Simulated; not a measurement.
## YInAu: the relaxed cell by functional

Start: a database entry of this compound, its volume slightly rescaled.

```
CELL_PARAMETERS angstrom
3.89682 6.74949 0.00000
-3.89682 6.74949 0.00000
0.00000 0.00000 3.95914
ATOMIC_POSITIONS crystal
Au 0.33330 0.33340 0.00000
Au 0.66670 0.66660 0.00000
Y 0.58500 0.41500 0.50000
Y 0.41500 0.00000 0.50000
Y 0.00000 0.58500 0.50000
Au 0.00000 0.00000 0.50000
In 0.24500 0.75500 0.00000
In 0.75500 0.00000 0.00000
In 0.00000 0.24500 0.00000
```

Atoms and cell were relaxed at zero pressure with plane-wave PAW DFT (one set of PAW datasets, made under PBE, for all functionals; 420 eV, r2SCAN 500 eV; 5×5×8 Γ-centred mesh, fermi-dirac occupations of width 0.100 eV; no spin polarisation, no spin-orbit coupling, no dispersion correction), keeping the symmetry (P-62m, No. 189).

Task: How do the functionals compare?

Result: The relaxed conventional cells:

| functional | a (Å) | c (Å) | volume (Å³/atom) |
| --- | --- | --- | --- |
| LDA | 7.555 | 3.919 | 21.52 |
| PBEsol | 7.628 | 3.962 | 22.19 |
| PBE | 7.745 | 4.033 | 23.28 |
| r2SCAN | 7.675 | 4.026 | 22.82 |

LDA gives the smallest volume and PBE the largest, 8.2 % more, the usual order, since LDA overbinds and PBE's gradient terms loosen the lattice. PBEsol lies 3.1 % and r2SCAN 6.0 % over LDA.

Caveats: each relaxation keeps the start's symmetry, so a distorted cell may lie lower; computed cells are at 0 K with fixed nuclei.

Timing: 5 timed runs behind this (inputs of 9 atoms) took 57 s to 2 min of wall time each (median 73 s), on 4 threads of Intel Xeon Platinum 8259CL (Skylake/Cascade Lake). Launch command: `dft run input.yaml --threads 4 --pin off --max-ram 10240MiB --backend cpu --events-out ev --progress --plain --runs-dir out`. The hosts were shared with other jobs. The program was a development build.
